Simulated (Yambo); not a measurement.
Yambo run on HgO (space group Pnma, No. 62). The wavefunctions are norm-conserving PBEsol (Quantum ESPRESSO, 84 Ry, no spin-orbit coupling) ones on a 2×2×4 mesh (52 occupied bands); a = 6.671 Å, b = 5.611 Å, c = 3.623 Å, α = β = γ = 90.00°.

Yambo input:

```
gw0
dyson
el_el_corr
HF_and_locXC
ppa
em1d
EXXRLvcs= 84 Ry
VXCRLvcs= 336 Ry
Chimod= "HARTREE"
% BndsRnXp
 17 | 221 |
%
NGsBlkXp= 7 Ry
% LongDrXp
 1.0 | 1.0 | 1.0 |
%
PPAPntXp= 27.2114 eV
% GbndRnge
 1 | 221 |
%
GTermKind= "BG"
DysSolver= "n"
ExtendOut
% QPkrange
 1 | 1 | 53 | 53 |
 4 | 4 | 52 | 53 |
 5 | 5 | 52 | 52 |
%
```

k points by index: 1 = Γ, 4 = (0, -0.5, 0), 5 = (0, -0.5, 0.25).

Resulting energies as the program prints them:

```
#    K-point    Band    Eo [eV]    E [eV]    E-Eo [eV]    Vxc [eV]    Vnlxc [eV]    Sc|Eo [eV]    Sc|E [eV]    dSc/dw|Eo [eV]    Re(Z)    Im(Z)
#
    1    53    1.222305    2.048076    0.825771    -20.84247    -18.75433    -1.056981    -1.262367    -6.767753    0.800825    -0.001163
    4    52    -0.065499    -0.262753    -0.197255    -20.92127    -25.90252    4.727394    4.783996    -7.803023    0.777146    -0.001400
    4    53    1.740749    2.648338    0.907588    -18.74515    -15.63886    -1.980029    -2.198702    -6.555894    0.805849    -0.001167
    5    52    0.000000    -0.174099    -0.174099    -21.03934    -25.87309    4.609948    4.659648    -7.762291    0.778051    -0.001384
```
(The two width columns are left out.) Convergence of these settings isn't established.

Geometry relaxed with PBE+D3(BJ).
